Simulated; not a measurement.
In DFT-PBE with PAW potentials, Au2S in the cubic phase (Pn-3m; S on 2a, Au on 4c) relaxes to a = 5.328 Å. S has 4 nearest neighbours from 2.31 Å (tetrahedral); Au has 2 nearest neighbours from 2.31 Å (linear). Against the elements it lies at -9.3 kJ/mol-atom, with no fitted shifts.

The Kohn–Sham gap is 1.98 eV (direct). The valence maximum lies at Γ and the conduction minimum at Γ.

The first step of the workflow began from a Materials Project structure, measured or hypothetical; the Crystallography Open Database files this formula in space group No. 224, but the cells were not matched. Its standing as an ambient phase is unchecked. The PBE relaxation kept the symmetry of its start; its stability against distortions is not shown here. The references are the lowest solids computed at this level, not always the standard phases. Scalar-relativistic: spin–orbit coupling is off unless named, which matters more the heavier the elements.

Potentials: the earlier of the program's two PAW sets.
